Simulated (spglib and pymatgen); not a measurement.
# ZnCl2 structure problem

Space group I-42d (No. 122); a = b = 5.5951 Å, c = 9.8831 Å, α = β = γ = 90.00°

```tsv
atom	site	symmetry	x	y	z
Zn	4a	-4..	0.0000	0.0000	0.0000
Cl	8d	.2.	0.2500	0.2674	0.3750
```

Problem. List the strongest reflections for Ag Kα radiation (λ = 0.560885 Å).

Solution. Simulated powder pattern, Ag Kα, λ = 0.560885 Å (kinematic, ideal powder, no thermal factors, no anomalous dispersion; the 30 strongest lines at most, above 1 %, up to 2θ = 30°):

| 2θ (°) | d (Å) | I/Imax (%) | hkl |
|---|---|---|---|
| 6.60 | 4.869 | 85 | (101) |
| 10.42 | 3.088 | 100 | (112) |
| 11.34 | 2.839 | 17 | (103) |
| 13.28 | 2.426 | 23 | (211) |
| 16.18 | 1.993 | 18 | (213) |
| 16.30 | 1.978 | 28 | (220) |
| 17.31 | 1.864 | 5.4 | (105) |
| 17.42 | 1.852 | 46 | (204) |
| 17.60 | 1.833 | 3.7 | (301) |
| 19.38 | 1.666 | 32 | (312) |
| 19.90 | 1.623 | 6.1 | (303) |
| 20.83 | 1.551 | 8.4 | (215) |
| 21.08 | 1.533 | 10 | (321) |
| 21.25 | 1.521 | 12 | (116) |
| 23.05 | 1.404 | 3.3 | (323) |
| 23.13 | 1.399 | 9.1 | (400) |
| 23.64 | 1.369 | 2.7 | (107) |
| 23.86 | 1.357 | 3.4 | (305) |
| 24.08 | 1.344 | 5.5 | (411) |
| 25.43 | 1.274 | 6.6 | (332) |
| 25.83 | 1.255 | 3.3 | (413) |
| 26.24 | 1.235 | 3.1 | (008) |
| 26.37 | 1.230 | 2.9 | (217) |
| 26.57 | 1.221 | 2.0 | (325) |
| 26.90 | 1.206 | 11 | (316) |
| 29.04 | 1.119 | 2.2 | (415) |
| 29.10 | 1.116 | 17 | (424) |
| 29.22 | 1.112 | 3.6 | (501)+(431) |

Coordinates from mp-22909 of the Materials Project (computed, not measured). Analysis: spglib and pymatgen, 0.01 Å.
